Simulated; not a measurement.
Relaxation of a relaxed LiNbSe2 cell deformed by the Cartesian strain tensor (xx, yy, zz, yz, xz, xy) = (-0.077, 0.022, 0.097, 0.010, -0.035, -0.072); 8 atoms in the cell, which starts as P-1 (No. 2), aP8; a = 3.270 Å, b = 3.313 Å, c = 14.937 Å, α = 89.21°, β = 85.97°, γ = 69.23°. Computed with PBE (plane waves to 420 eV, PAW, scalar-relativistic). Γ-centred k-mesh 9×7×2 on the run's cell (coarser than for final values), Fermi–Dirac smearing 0.05 eV. This is the first round of the run.

The optimiser's lines from the output (shortened; P is positive under compression):

```
relax step   1: F+E_penalty+E_count = -31397.31195910 eV  Δ(F+E_penalty+E_count) = +0.000e0 eV  max|allowed force component| = 1.113e0 eV/Å  Δτ_max = 0.0000 Å  P = -1.080 GPa  Ω = 150.894 Å³  (7 SCF iters, dr2 threshold 1.00e-7 eV, accepted)
relax step   2: F+E_penalty+E_count = -31398.49293715 eV  Δ(F+E_penalty+E_count) = -1.181e0 eV  max|allowed force component| = 2.560e-1 eV/Å  Δτ_max = 0.0951 Å  P = +0.658 GPa  Ω = 149.750 Å³  (7 SCF iters, dr2 threshold 8.00e-7 eV, accepted)
relax step   3: F+E_penalty+E_count = -31398.90298876 eV  Δ(F+E_penalty+E_count) = -4.101e-1 eV  max|allowed force component| = 1.115e-1 eV/Å  Δτ_max = 0.0421 Å  P = -0.200 GPa  Ω = 149.003 Å³  (7 SCF iters, dr2 threshold 8.00e-7 eV, accepted)
relax step   4: F+E_penalty+E_count = -31398.99124413 eV  Δ(F+E_penalty+E_count) = -8.826e-2 eV  max|allowed force component| = 1.039e-1 eV/Å  Δτ_max = 0.0540 Å  P = +0.999 GPa  Ω = 144.877 Å³  (7 SCF iters, dr2 threshold 8.00e-7 eV, accepted)
relax step   5: F+E_penalty+E_count = -31399.00027389 eV  Δ(F+E_penalty+E_count) = -9.030e-3 eV  max|allowed force component| = 4.037e-3 eV/Å  Δτ_max = 0.0193 Å  P = -0.153 GPa  Ω = 146.976 Å³  (7 SCF iters, dr2 threshold 8.00e-7 eV, accepted)
relax step   6: F+E_penalty+E_count = -31399.00095932 eV  Δ(F+E_penalty+E_count) = -6.854e-4 eV  max|allowed force component| = 6.823e-3 eV/Å  Δτ_max = 0.0018 Å  P = +0.146 GPa  Ω = 146.433 Å³  (6 SCF iters, dr2 threshold 2.87e-7 eV, accepted)
relax step   7: F+E_penalty+E_count = -31399.00114523 eV  Δ(F+E_penalty+E_count) = -1.859e-4 eV  max|allowed force component| = 8.929e-4 eV/Å  Δτ_max = 0.0021 Å  P = +0.003 GPa  Ω = 146.731 Å³  (6 SCF iters, dr2 threshold 1.58e-7 eV, accepted)
relax step   8: F+E_penalty+E_count = -31399.00260464 eV  Δ(F+E_penalty+E_count) = -1.459e-3 eV  max|allowed force component| = 9.902e-4 eV/Å  Δτ_max = 0.0000 Å  P = +0.033 GPa  Ω = 146.731 Å³  stress off target by 8.61e-2 GPa  SCF on the basis re-selected at this cell (its energy is not comparable with the rows above)  (7 SCF iters)
relax step   9: F+E_penalty+E_count = -31399.00262456 eV  Δ(F+E_penalty+E_count) = -1.991e-5 eV  max|allowed force component| = 3.488e-4 eV/Å  Δτ_max = 0.0005 Å  P = +0.001 GPa  Ω = 146.799 Å³  (6 SCF iters, dr2 threshold 1.85e-8 eV, accepted)
relax step  10: F+E_penalty+E_count = -31399.00263001 eV  Δ(F+E_penalty+E_count) = -5.454e-6 eV  max|allowed force component| = 3.487e-4 eV/Å  Δτ_max = 0.0000 Å  P = +0.001 GPa  Ω = 146.799 Å³  stress off target by 3.89e-3 GPa  SCF on the basis re-selected at this cell (its energy is not comparable with the rows above)  (9 SCF iters)
```

From the first to the last row the energy changes by -0.21 eV/atom and the volume by -2.7 %. The last row is marked as not comparable with the walk above it, whose basis was carried along; it does compare with step 1, since both stand on a basis selected at the nominal cutoff for their own cell.

Later rounds, restarted from the end of this one on a renewed k-mesh, logged 2 more steps and released under 0.01 eV/atom more. The final structure after all rounds: P6₃/mmc (No. 194), hP8; a = b = 3.5294 Å, c = 13.6082 Å, α = β = 90.00°, γ = 120.00°. Between re-selections the logged energies stand on a plane-wave basis carried along with the cell. No spin polarisation in the result.

The run could not lose the symmetry of its start.

The cell that was disturbed is our relaxation of an entry of Materials Project.
